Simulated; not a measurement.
Input:

Ru (hcp (Mg type), P6_3/mmc), a = 2.6905 Å, b = 2.6905 Å, c = 4.2510 Å, α = 90.00°, β = 90.00°, γ = 120.00°.

This is the PBEsol-relaxed structure.

### Question
All from plane-wave PAW PBEsol, unless another level is named. Estimate the density of states at the Fermi level.

### Answer
0.79 states/eV per atom (mean over ±0.08 eV).

### Question
Give the gap with spin–orbit coupling.

### Answer
none (metallic).

Symmetry was held in the PBEsol relaxation; of distortions, only those at the zone centre were tested. No spin polarisation was allowed. Axis ratios of metals converge slowly with the k-mesh, so a and c are less sure than the volume. Spin–orbit coupling is left out wherever it is not named.

Potentials: the earlier of the program's two PAW sets. The files were generated under PBE; for other functionals the program regenerates the frozen cores, and for LDA and PBEsol the local potential too.
